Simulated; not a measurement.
# Defects and dopants in SiO2

Calculated with a plane-wave PAW code (scalar-relativistic, PAW set soft_2), not measured. The host crystal, relaxed (Kohn–Sham gap 5.82 eV):

```cif
data_structure
_symmetry_space_group_name_H-M 'P 1'
_symmetry_Int_Tables_number 1
_cell_length_a 5.0854
_cell_length_b 5.0854
_cell_length_c 5.0854
_cell_angle_alpha 121.344
_cell_angle_beta 121.344
_cell_angle_gamma 87.688
_cell_volume 91.02
loop_
_atom_site_label
_atom_site_type_symbol
_atom_site_fract_x
_atom_site_fract_y
_atom_site_fract_z
_atom_site_occupancy
Si1 Si 0.00000 0.00000 0.00000 1
Si2 Si 0.75000 0.25000 0.50000 1
O1 O 0.37500 0.22143 0.34643 1
O2 O 0.97143 0.62500 0.84643 1
O3 O 0.77857 0.12500 0.15357 1
O4 O 0.87500 0.02857 0.65357 1
```

Atoms are relaxed in small periodic supercells at the host's cell. Formation energies are those of the neutral defect, with atoms from and to the elements' standard states and no corrections; they are left out where an element with a U changes, an open 4f shell is known to end too high at times, atoms moved far or the cell holds a carrier in a band. Levels (charge-transition levels between lowest states, in eV over the host's valence band top) are given only between neighbouring charges that were both run, relaxed alike and hold no carrier in the host's bands; gaps are mostly too small at this level of theory, and levels shift with them. Distances are those to the atoms of the nearest element, out to 1.25 times the shortest (mean and range); atoms of other elements can lie among them. They are left out where the atom moved off its site or the cell is too small to hold the shell. Moments under 0.05 μB aren't shown.

```csv
defect,method,host atoms,formation energy (eV),moment on the added atom (μB),"nearest element, host → defect (Å)",levels (eV),notes
C on a Si site,PBEsol,24,6.62,–,4 O: 1.62 → 1.40,–,–
F on an O site,PBEsol,24,3.93,–,2 Si: 1.62 → 1.84,(+1/0) 5.41,–
Al on a Si site,PBEsol,24,–,–,?,–,b
P on a Si site,PBEsol,24,–,–,4 O: 1.62 → 1.56,–,b
S on an O site,PBEsol,24,–,–,–,–,a
Sc on a Si site,PBEsol,24,–,–,4 O: 1.62 → 1.94,–,b
Ti on a Si site,PBEsol,24,-0.15,–,4 O: 1.62 → 1.79,–,–
V on a Si site,PBEsol,24,2.42,0.70,4 O: 1.62 → 1.77,(+1/0) 2.68,–
Ga on a Si site,PBEsol,24,–,–,4 O: 1.62 → 1.82,–,b
```

Notes: a, atoms moved by 0.8 Å or more, so the name tells the start and not the end, and no energy is given; b, the neutral cell holds a carrier in a band of the host.

Task: Fill in the withheld row.

Result: nearest element, host → defect (Å): 4 O: 1.62 → 1.73.

Among the PBEsol rows the formation energy rises in the order Ti on a Si site (-0.15), V on a Si site (2.42), F on an O site (3.93), C on a Si site (6.62).

Caveats: atoms kept the symmetry of the start, so a distorted state could lie lower; small cells.

Timing: 38 of the runs behind this took 0.94 to 49 s of wall time each (median 7 s), on 8 threads of Arm Neoverse V1 or Arm Neoverse V2. Of these: PBEsol single point (6 runs, 24 atoms), 0.94 to 1.2 s each; PBEsol cell relaxation (6 runs, 6 atoms), 6 to 8.5 s each; PBEsol relaxation (15 runs, 24 atoms), 3.7 to 49 s each; PBEsol phonon run (5 runs), 25 to 34 s each. Launch command: `dft run input.yaml --threads 8 --pin off --max-ram 16384MiB --backend cpu --events-out ev --progress --plain --runs-dir out`. This isn't a like-for-like benchmark. The machines were shared with other jobs. The program was a development build.
